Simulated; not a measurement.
TePb:
```xyz
8
Lattice="7.8525 0.0000 0.0000 0.0000 4.4705 0.0000 0.0000 0.0000 7.7360" Properties=species:S:1:pos:R:3 pbc="T T T"
Te     1.9625     3.3529     0.6457
Te     5.8900     1.1176     7.0903
Te     1.9638     1.1176     4.5138
Te     5.8888     3.3529     3.2223
Pb     0.0006     3.3529     5.8016
Pb     7.8519     1.1176     1.9345
Pb     3.9257     1.1176     1.9335
Pb     3.9269     3.3529     5.8025
```

Relaxed with PBEsol. Special points in fractions of this cell's reciprocal vectors: Γ (0.000, 0.000, 0.000); X (0.500, 0.000, 0.000); S (0.500, 0.500, 0.000); Y (0.000, 0.500, 0.000); Z (0.000, 0.000, 0.500); U (0.500, 0.000, 0.500); R (0.500, 0.500, 0.500); T (0.000, 0.500, 0.500).

Problem. List the band energies nearest the Fermi level at these points for DFT-PBEsol with PAW potentials.

Solution. In eV from the Fermi level; about four levels below and three above (degenerate sets whole), none deeper than 8.9 eV; points with the same levels are listed once.

```csv
k,below,above
Γ,-1.19 -0.03 -0.03 0.00,0.72 1.79 1.92
X,-1.53 -1.53 -1.52 -1.52 -1.52 -1.52,1.77 1.77 1.98 1.98 1.98 1.98
S,-1.42 -1.42 -1.42 -1.42,0.52 0.52 0.52 0.52
Y,-2.69 -2.69 -0.38 -0.38,1.35 1.35 2.22 2.22
Z,-1.28 -1.28 -1.24 -1.24,0.56 0.56 1.23 1.23
U,-1.44 -1.44 -1.44 -1.44,1.85 1.85 1.86 1.86
R,-2.52 -2.52 -2.52 -2.52,1.77 1.77 1.77 1.77
T,-1.38 -1.38 -1.18 -1.18,0.00 0.00 0.73 0.73
```

Space group P6_3/mmc (NiAs type). The workflow started from a Materials Project entry (that database holds measured and hypothetical structures alike); the Crystallography Open Database copy checked does not list it. It is not the phase usual at ambient conditions (space group No. 225). The cell was relaxed with PBEsol under the symmetry of its start; its stability against distortions is not shown here. Point labels and valley counts follow the cell and symmetry of the run, lower than the named group. The Fermi level of a semimetal is unsure by some 0.05 eV on such meshes. Scalar-relativistic: spin–orbit coupling is off unless named, which matters more the heavier the elements.

Potentials: the later of the program's two PAW sets.
